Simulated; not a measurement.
Consider the following.

Hf2N:
```cif
data_Hf4N2
_chemical_formula_sum 'Hf4 N2'
_space_group_name_H-M_alt 'P42/mnm'
_space_group_IT_number 136
_space_group_name_Hall '-P 4n 2n'
_cell_length_a 5.29580
_cell_length_b 5.29580
_cell_length_c 3.22617
_cell_angle_alpha 90.000
_cell_angle_beta 90.000
_cell_angle_gamma 90.000
loop_
_atom_site_label
_atom_site_type_symbol
_atom_site_symmetry_multiplicity
_atom_site_Wyckoff_symbol
_atom_site_fract_x
_atom_site_fract_y
_atom_site_fract_z
_atom_site_occupancy
Hf1 Hf 4 f 0.29538 0.29538 0.00000 1
N1 N 2 a 0.00000 0.00000 0.00000 1
```

This is the PBEsol-relaxed structure.

**Question.** All from plane-wave PAW PBEsol, unless another level is named. Estimate the formation energy from the elements (no fitted shifts).

**Answer.** -1.34 eV/atom.

**Question.** Predict the density of states at the Fermi level.

**Answer.** 0.45 states/eV per atom (mean over ±0.08 eV).

**Question.** Predict the gap with spin–orbit coupling.

**Answer.** none (metallic).

Space group P4_2/mnm (anti-rutile). The first step of the workflow began from a Materials Project structure, measured or hypothetical; the Crystallography Open Database copy checked does not list it. Whether it is the stable phase at ambient conditions was not checked. Symmetry was held in the PBEsol relaxation; of distortions, only those at the zone centre were tested. No spin polarisation was allowed. The references are the lowest solids computed at this level, not always the standard phases (solids in place of the gases). Spin–orbit coupling is left out wherever it is not named.

Potentials: the later of the program's two PAW sets.
